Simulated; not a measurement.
MgRh (CsCl type, Pm-3m) under volume change, the unnamed program at the PBE level (PAW), scaled uniformly.

```json
[
 {"V (Å³/atom)": "13.850", "E − E(relaxed) (meV/atom)": "52.9", "P (GPa)": "13.48"},
 {"V (Å³/atom)": "14.306", "E − E(relaxed) (meV/atom)": "22.2", "P (GPa)": "8.22"},
 {"V (Å³/atom)": "14.763", "E − E(relaxed) (meV/atom)": "5.2", "P (GPa)": "3.77"},
 {"V (Å³/atom)": "15.220", "E − E(relaxed) (meV/atom)": "0.0", "P (GPa)": "0.00"},
 {"V (Å³/atom)": "15.676", "E − E(relaxed) (meV/atom)": "4.7", "P (GPa)": "-3.19"},
 {"V (Å³/atom)": "16.133", "E − E(relaxed) (meV/atom)": "17.7", "P (GPa)": "-5.90"},
 {"V (Å³/atom)": "16.589", "E − E(relaxed) (meV/atom)": "37.9", "P (GPa)": "-8.20"}
]
```

Problem. What does a third-order Birch–Murnaghan fit give for V₀, B₀ and B′?

Solution. V₀ = 15.22 Å³/atom, B₀ = 115 GPa, B′ = 4.5.

The workflow started from an entry of the Crystallography Open Database (COD). Whether it is the stable phase at ambient conditions was not checked. The PBE relaxation kept the symmetry of its start; its stability against distortions is not shown here. No spin polarisation was allowed.

Potentials: the later of the program's two PAW sets.
